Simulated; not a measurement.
An input:

Input:
```yaml
crystal:
  lattice:
    - [0.0, 2.6942862268, 2.6942862268]
    - [2.6942862268, 0.0, 2.6942862268]
    - [2.6942862268, 2.6942862268, 0.0]
  atoms:
    - { symbol: Si, position: [0.25, 0.25, 0.25] }
    - { symbol: Si, position: [0.75, 0.75, 0.75] }
    - { symbol: Ni, position: [0.0, 0.0, 0.0] }
kpoints:
  mp_grid: { grid: [13, 13, 13] }
hamiltonian:
  xc: r2scan
  pseudopotentials: { paw: { folder: ./paw }, kind: paw }
scf:
  occupations: { method: gaussian, width: 0.05 }
relax:
  f_tol: 0.01
  max_steps: 60
  cell: { stress_tol: 0.015 }
output: { eigenvalues: true }
```

Problem. How many symmetry operations and irreducible k-points will the run report?

Solution. 48 operations, 84 of 2197 k-points.

Problem. With a cutoff of 500 eV, how many plane waves at Γ?

Solution. 965.

It took around 40 core-seconds (rough) on shared server cores.

Space group Fm-3m (fluorite or antifluorite type). Symmetry was held in the r²SCAN relaxation. No spin polarisation was allowed.

Potentials: the earlier of the program's two PAW sets. The files were generated under PBE; for other functionals the program regenerates the frozen cores, and for LDA and PBEsol the local potential too.

The program is a plane-wave DFT code.
